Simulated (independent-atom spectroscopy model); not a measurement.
# X-ray reflectivity of LiF / NiO / Au / GaAs

Model calculation of the specular X-ray reflectivity by Parratt recursion with Névot-Croce roughness and Henke factors; no beam divergence or background; θ is the grazing angle of incidence, not 2θ. Photon energy 6930.3 eV; layers from the top.

```csv
layer,density (g/cm³),thickness (nm),roughness of its top (nm)
LiF,2.53,50.2,0.14
NiO,6.08,37.6,0.4
Au,17.52,27.9,0.95
GaAs,5.32,substrate,0.27
```

```csv
θ (°),log₁₀ R
0.06,0.00
0.07,0.00
0.08,0.00
0.09,0.00
0.1,0.00
0.11,0.00
0.12,0.00
0.13,0.00
0.14,0.00
0.15,0.00
0.16,0.00
0.17,0.00
0.18,-0.01
0.19,-0.01
0.2,-0.01
0.21,-0.01
0.22,-0.01
0.23,-0.01
0.24,-0.01
0.25,-0.02
0.26,-0.04
0.27,-0.18
0.28,-0.12
0.29,-0.05
0.3,-0.06
0.31,-0.13
0.32,-0.14
0.33,-0.08
0.34,-0.06
0.35,-0.06
0.36,-0.09
0.37,-0.14
0.38,-0.14
0.39,-0.13
0.4,-0.15
0.41,-0.42
0.42,-1.00
0.43,-0.34
0.44,-0.34
0.45,-0.36
```

The reflectivity stays below one half from 0.41° on. Away from its ends the grid shows 3 minima deeper than 0.02 in log₁₀ R, and log₁₀ R is -0.4 at 0.45°.
